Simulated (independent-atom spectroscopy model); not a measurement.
**X-ray reflectivity of Cr / Si**

Model calculation of the specular X-ray reflectivity by Parratt recursion with Névot-Croce roughness and Henke factors; no beam divergence or background; θ is the grazing angle of incidence, not 2θ. Photon energy 6930.3 eV; layers from the top.

| layer | density (g/cm³) | thickness (nm) | roughness of its top (nm) |
| --- | --- | --- | --- |
| Cr | 6.17 | 35.4 | 0.1 |
| Si | 2.33 | substrate | 0.97 |

```
θ (°)  log₁₀ R
 0.08    -0.02
 0.11    -0.03
 0.14    -0.04
 0.17    -0.05
  0.2    -0.07
 0.23    -0.08
 0.26    -0.10
 0.29    -0.12
 0.32    -0.16
 0.35    -0.21
 0.38    -0.32
 0.41    -0.60
 0.44    -0.80
 0.47    -1.08
  0.5    -1.33
 0.53    -1.28
 0.56    -1.52
 0.59    -1.85
 0.62    -1.71
 0.65    -1.73
 0.68    -2.04
 0.71    -2.26
 0.74    -2.07
 0.77    -2.07
  0.8    -2.35
 0.83    -2.59
 0.86    -2.42
 0.89    -2.36
 0.92    -2.55
 0.95    -2.84
 0.98    -2.77
 1.01    -2.63
 1.04    -2.71
 1.07    -2.97
  1.1    -3.07
 1.13    -2.92
 1.16    -2.90
 1.19    -3.06
 1.22    -3.26
 1.25    -3.21
 1.28    -3.12
 1.31    -3.17
 1.34    -3.35
 1.37    -3.44
  1.4    -3.36
 1.43    -3.33
 1.46    -3.42
 1.49    -3.56
 1.52    -3.58
 1.55    -3.52
```

The reflectivity stays below one half from 0.38° on. Away from its ends the grid shows 9 minima deeper than 0.02 in log₁₀ R, and log₁₀ R is -3.5 at 1.55°.
